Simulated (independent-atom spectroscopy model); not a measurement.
Calculated for a thin film: kinematic factor at the mean atomic weight, Rutherford cross section in the laboratory frame with L'Ecuyer screening, area = atoms × cross section. Energy loss, isotope splitting and nuclear resonances are left out, resolution is ideal, and atoms about as light as the ion give no peak. Conditions: 1 MeV ⁴He ions, scattering angle 160°.

Task: Which composition gives this spectrum?

```tsv
energy (keV)	relative intensity
77	2.0
436	72.5
753	100.0
```

In this model the signal per atom, relative to the largest, is 0.00679 for the peak at 77, 0.121 for the peak at 436, 1.00 for the peak at 753.

A. LiMn₂F₅
B. LiMn₃F₁₀
C. Li₂Mn₇F₁₈
D. Li₃MnF₆

Result: D. Assignments: 77 Li, 436 F, 753 Mn. Intensity over signal per atom gives Li 2.0/0.00679 ≈ 300, F 72.5/0.121 ≈ 600, Mn 100.0/1.00 ≈ 100, in the ratio 3 : 6 : 1.
